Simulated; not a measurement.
Ba (nearly bcc (W type), Cmcm) at seven volumes, DFT-PBEsol with PAW potentials, shape and atoms relaxed at each. One row is withheld.

| V (Å³/atom) | P (GPa) |
|---|---|
| 52.952 | 0.99 |
| 54.697 | 0.62 |
| 56.443 | 0.29 |
| 58.189 | 0.00 |
| 59.934 | -0.26 |
| 61.680 | -0.50 |
| 63.426 | ? |

Question: Fit the shown pressures and predict the withheld one.

Answer: P = (3/2)B₀(x^(7/2) − x^(5/2))[1 + (3/4)(B′ − 4)(x − 1)] with x = (V₀/V)^(2/3). Least squares on the six rows gives V₀ = 58.180 Å³/atom, B₀ = 9.2 GPa, B′ = 2.78. At V = 63.426, x = 0.9441 and P = -0.70 GPa. The run itself gave -0.71 GPa.

The cell lies within 0.08 Å of space group Im-3m (bcc (W type)), so the lower symmetry may be a remainder of the relaxation. The cell was relaxed with PBEsol under the symmetry of its start; of distortions, only those at the zone centre were tested. Scalar-relativistic: spin–orbit coupling is off unless named, which matters more the heavier the elements.

Potentials: the earlier of the program's two PAW sets. The files were generated under PBE; for other functionals the program regenerates the frozen cores, and for LDA and PBEsol the local potential too.
